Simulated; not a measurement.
From the elastic tensor of Ti₂Al₃Ni to moduli and sound speeds

Computed with DFT PBE, scalar-relativistic, plane waves, PAW. Cutoff 420 eV, 14×14×4 k-points (Γ-centred), Fermi-Dirac smearing of 0.15 eV. No spin polarisation.

Space group P4/mmm (No. 123), tetragonal, a = 2.845 Å, c = 11.017 Å. Ti has 8 Al at 2.84–2.85 Å and 4 Ti at 2.84 Å; around Al on a site of symmetry 4mm lie 4 Ni at 2.50 Å, 4 Ti at 2.84 Å and 5 Al at 2.84–2.96 Å; Al on a site of symmetry 4/mmm has 4 Al at 2.84 Å and 8 Ti at 2.85 Å; around Ni lie 8 Al at 2.50 Å and 4 Ni at 2.84 Å.

The cell was found from a structure generator's guess, not taken from experiment. In a metal, frequencies and elastic constants depend on the k mesh and the smearing, soft modes and shear constants most.

Relaxed-ion constants (GPa, on the Cartesian axes of the calculation):
C11 = 199.0, C12 = 74.8, C13 = 97.5, C22 = 199.0, C23 = 97.5, C33 = 170.8, C44 = 113.1, C55 = 113.1, C66 = 66.6 GPa; the others vanish.

Density 4.383 g/cm³; 6 atoms in 89.17 Å³.

With S = C⁻¹: B_V = (C11+C22+C33+2(C12+C13+C23))/9, G_V = (C11+C22+C33−C12−C13−C23+3(C44+C55+C66))/15, 1/B_R = S11+S22+S33+2(S12+S13+S23), 15/G_R = 4(S11+S22+S33−S12−S13−S23)+3(S44+S55+S66); Hill is their mean. Then v_l = √((B+4G/3)/ρ), v_t = √(G/ρ), v_m = [(2/v_t³+1/v_l³)/3]^(−1/3) and Θ = (ħ/k_B)·v_m·(6π²n/V)^(1/3) for n atoms in the volume V; E = 9BG/(3B+G), ν = (3B−2G)/(2(3B+G)) and A^U = 5G_V/G_R + B_V/B_R − 6.

```json
{
 "Bulk modulus, Voigt / Reuss / Hill": "123.2 / 123.1 / 123.1 GPa",
 "Shear modulus, Voigt / Reuss / Hill": "78.5 / 66.3 / 72.4 GPa",
 "Young's modulus": "182 GPa",
 "Poisson ratio": "0.254",
 "Pugh ratio B/G": "1.70 (under 1.75, the rule of thumb for brittle)",
 "Universal anisotropy index": "0.92",
 "Longitudinal and transverse sound speeds": "7080 and 4064 m/s",
 "Debye temperature from the mean sound speed": "547 K"
}
```

Time and hardware: the PBE elastic-constant run behind this (6 atoms in its input) took 31 min of wall time on one thread of Intel Xeon at 2.5 GHz (Skylake/Cascade Lake), with a peak memory of 0.9 GiB. Command: `dft run input.yaml --threads 1 --pin off --max-ram 2560MiB --backend cpu --events-out ev --progress --plain --runs-dir out`. The host was shared, and the program was a development build.
